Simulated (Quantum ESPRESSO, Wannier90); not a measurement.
BN monolayer, plane waves to Wannier functions

Structure: Materials Project mp-7991, symmetrised, not relaxed again. Level: PBEsol, no spin polarisation, no spin-orbit coupling; pw.x of Quantum ESPRESSO at 68 Ry with PseudoDojo potentials, 18×18×1 k-points, Wannier90. Density: 18×18×1 mesh, cold smearing 0.01 Ry. The layer is cut from the bulk entry, unrelaxed, and repeats every 14.0 Å along c.

On the energy scale of pw.x, whose zero is arbitrary, the valence-band maximum lies at -3.37 eV.

Input w.win:

```
num_bands = 4
num_wann = 4
exclude_bands = 5-15
num_iter = 800
conv_tol = 1.0e-6
conv_window = 4
write_hr = true
write_u_matrices = true
auto_projections = true
begin unit_cell_cart
ang
    2.5016400904    0.0000000000    0.0000000000
   -1.2508200452    2.1664838695    0.0000000000
    0.0000000000    0.0000000000   14.0000000000
end unit_cell_cart
begin atoms_frac
B   -0.3333333333  0.3333333333  0.0000000000
N    0.0000000000  0.0000000000  0.0000000000
end atoms_frac
mp_grid = 18 18 1
begin kpoints
0.0000000000 0.0000000000 0.0000000000
0.0000000000 0.0555555556 0.0000000000
0.0000000000 0.1111111111 0.0000000000
... (321 more lines: the 18x18x1 mesh through Gamma)
end kpoints
```

Input of pw2wannier90.x that gives the overlap and projection files (equivalent; here they were cut from one run over all bands):

```
&inputpp
  outdir = './out'
  prefix = 'pwscf'
  seedname = 'w'
  write_amn = .true.
  write_mmn = .true.
  scdm_proj = .true.
  scdm_entanglement = 'isolated'
/
```

Output w.wout (banner and timings cut):

```
                                    ------
                                    SYSTEM
                                    ------

                              Lattice Vectors (Ang)
                    a_1     2.501640   0.000000   0.000000
                    a_2    -1.250820   2.166484   0.000000
                    a_3     0.000000   0.000000  14.000000

                   Unit Cell Volume:      75.87668  (Ang^3)

                        Reciprocal-Space Vectors (Ang^-1)
                    b_1     2.511626   1.450088  -0.000000
                    b_2     0.000000   2.900176   0.000000
                    b_3     0.000000  -0.000000   0.448799

 *----------------------------------------------------------------------------*
 |   Site       Fractional Coordinate          Cartesian Coordinate (Ang)     |
 +----------------------------------------------------------------------------+
 | b    1  -0.33333   0.33333   0.00000   |   -1.25082   0.72216   0.00000    |
 | n    1   0.00000   0.00000   0.00000   |    0.00000   0.00000   0.00000    |
 *----------------------------------------------------------------------------*
                                ------------
                                K-POINT GRID
                                ------------

             Grid size = 18 x 18 x  1      Total points =  324

 *---------------------------------- MAIN ------------------------------------*
 |  Number of Wannier Functions               :                 4             |
 |  Number of Objective Wannier Functions     :                 4             |
 |  Number of input Bloch states              :                 4             |
 |  Output verbosity (1=low, 5=high)          :                 1             |
 |  Timing Level (1=low, 5=high)              :                 1             |
 |  Optimisation (0=memory, 3=speed)          :                 3             |
 |  Length Unit                               :               Ang             |
 |  Post-processing setup (write *.nnkp)      :                 F             |
 |  Using Gamma-only branch of algorithms     :                 F             |
 *----------------------------------------------------------------------------*
 *------------------------------- WANNIERISE ---------------------------------*
 |  Total number of iterations                :               800             |
 |  Number of CG steps before reset           :                 5             |
 |  Trial step length for line search         :             2.000             |
 |  Convergence tolerence                     :         0.100E-05             |
 |  Convergence window                        :                 4             |
 |  Iterations between writing output         :                 1             |
 |  Iterations between backing up to disk     :               100             |
 |  Write r^2_nm to file                      :                 F             |
 |  Write xyz WF centres to file              :                 F             |
 |  Write on-site energies <0n|H|0n> to file  :                 F             |
 |  Use guiding centre to control phases      :                 F             |
 |  Use phases for initial projections        :                 F             |
 *----------------------------------------------------------------------------*
 *-------------------------------- PLOTTING ----------------------------------*
 |  Plotting Hamiltonian in WF basis          :                 T             |
 *----------------------------------------------------------------------------*

 *---------------------------------- K-MESH ----------------------------------*
 +----------------------------------------------------------------------------+
 |                    Distance to Nearest-Neighbour Shells                    |
 |                    ------------------------------------                    |
 |          Shell             Distance (Ang^-1)          Multiplicity         |
 |          -----             -----------------          ------------         |
 |             1                   0.161121                      6            |
 |             2                   0.279070                      6            |
 |             3                   0.322242                      6            |
 |             4                   0.426286                     12            |
 |             5                   0.448799                      2            |
 |             6                   0.476844                     12            |
 |             7                   0.483363                      6            |
 |             8                   0.528489                     12            |
       ... (lines left out)
 +----------------------------------------------------------------------------+
 | The b-vectors are chosen automatically                                     |
 | SVD found small singular value, Rejecting this shell and trying the next   |
 | SVD found small singular value, Rejecting this shell and trying the next   |
 | The following shells are used:                       1,  5                 |
 +----------------------------------------------------------------------------+
 |                        Shell   # Nearest-Neighbours                        |
 |                        -----   --------------------                        |
 |                          1               6                                 |
 |                          2               2                                 |
 +----------------------------------------------------------------------------+
 | Completeness relation is fully satisfied [Eq. (B1), PRB 56, 12847 (1997)]  |
 +----------------------------------------------------------------------------+
 |                  b_k Vectors (Ang^-1) and Weights (Ang^2)                  |
 |                  ----------------------------------------                  |
 |            No.         b_k(x)      b_k(y)      b_k(z)        w_b           |
 |            ---        --------------------------------     --------        |
 |             1         0.000000    0.161121    0.000000    12.840293        |
 |             2         0.139535    0.080560    0.000000    12.840293        |
 |             3         0.000000   -0.161121    0.000000    12.840293        |
 |             4         0.139535   -0.080560    0.000000    12.840293        |
 |             5        -0.139535   -0.080560    0.000000    12.840293        |
 |             6        -0.139535    0.080560    0.000000    12.840293        |
 |             7         0.000000    0.000000    0.448799     2.482369        |
 |             8         0.000000    0.000000   -0.448799     2.482369        |
 +----------------------------------------------------------------------------+
 |                           b_k Directions (Ang^-1)                          |
 |                           -----------------------                          |
 |            No.           x           y           z                         |
 |            ---        --------------------------------                     |
 |             1         0.000000    0.161121    0.000000                     |
 |             2         0.139535    0.080560    0.000000                     |
 |             3         0.139535   -0.080560    0.000000                     |
 |             4         0.000000    0.000000    0.448799                     |
 +----------------------------------------------------------------------------+

 Starting a new Wannier90 calculation ...

 Reading overlaps from w.mmn

 Reading projections from w.amn

 *------------------------------- WANNIERISE ---------------------------------*
 +--------------------------------------------------------------------+<-- CONV
 | Iter  Delta Spread     RMS Gradient      Spread (Ang^2)            |<-- CONV
 +--------------------------------------------------------------------+<-- CONV

 ------------------------------------------------------------------------------
 Initial State
  WF centre and spread    1  (  0.447103,  0.245807,  0.058624 )     0.63733374
  WF centre and spread    2  ( -0.430472,  0.279415,  0.066743 )     0.63031378
  WF centre and spread    3  ( -0.015150, -0.524228,  0.078222 )     0.60494167
  WF centre and spread    4  ( -0.001413, -0.000858, -0.210697 )     1.31152104
  Sum of centres and spreads (  0.000067,  0.000136, -0.007107 )     3.18411023

      0     0.318E+01     0.0000000000        3.1841102300  <-- CONV
        O_D=      0.0438208 O_OD=      0.5268398 O_TOT=      3.1841102 <-- SPRD
 ------------------------------------------------------------------------------
      1    -0.171E-01     0.0622094345        3.1670149258  <-- CONV
        O_D=      0.0369934 O_OD=      0.5165719 O_TOT=      3.1670149 <-- SPRD
      2    -0.629E-02     0.0640915742        3.1607269868  <-- CONV
        O_D=      0.0341976 O_OD=      0.5130797 O_TOT=      3.1607270 <-- SPRD
      3    -0.340E-02     0.0568035920        3.1573268754  <-- CONV
        O_D=      0.0325556 O_OD=      0.5113216 O_TOT=      3.1573269 <-- SPRD
      4    -0.226E-02     0.0452153576        3.1550638847  <-- CONV
        O_D=      0.0314280 O_OD=      0.5101862 O_TOT=      3.1550639 <-- SPRD
      5    -0.144E-02     0.0352056066        3.1536191581  <-- CONV
        O_D=      0.0307176 O_OD=      0.5094520 O_TOT=      3.1536192 <-- SPRD
       ... (lines left out)
    100    -0.151E-05     0.0011283388        3.1467112725  <-- CONV
        O_D=      0.0306395 O_OD=      0.5026222 O_TOT=      3.1467113 <-- SPRD
       ... (lines left out)
    124    -0.664E-06     0.0007454470        3.1466814322  <-- CONV
        O_D=      0.0306770 O_OD=      0.5025548 O_TOT=      3.1466814 <-- SPRD
    125    -0.608E-06     0.0006374933        3.1466808239  <-- CONV
        O_D=      0.0306788 O_OD=      0.5025524 O_TOT=      3.1466808 <-- SPRD
    126    -0.790E-06     0.0007233759        3.1466800338  <-- CONV
        O_D=      0.0306815 O_OD=      0.5025489 O_TOT=      3.1466800 <-- SPRD
             <<<     Delta < 1.000E-06  over  4 iterations     >>>
             <<< Wannierisation convergence criteria satisfied >>>
 Final State
  WF centre and spread    1  (  0.451731,  0.260108,  0.065396 )     0.61324641
  WF centre and spread    2  ( -0.450232,  0.261166,  0.067863 )     0.61445187
  WF centre and spread    3  ( -0.000569, -0.519890,  0.069818 )     0.61539473
  WF centre and spread    4  ( -0.000934, -0.001390, -0.210244 )     1.30358702
  Sum of centres and spreads ( -0.000003, -0.000005, -0.007167 )     3.14668004

         Spreads (Ang^2)       Omega I      =     2.613449647
        ================       Omega D      =     0.030681527
                               Omega OD     =     0.502548860
    Final Spread (Ang^2)       Omega Total  =     3.146680034
```
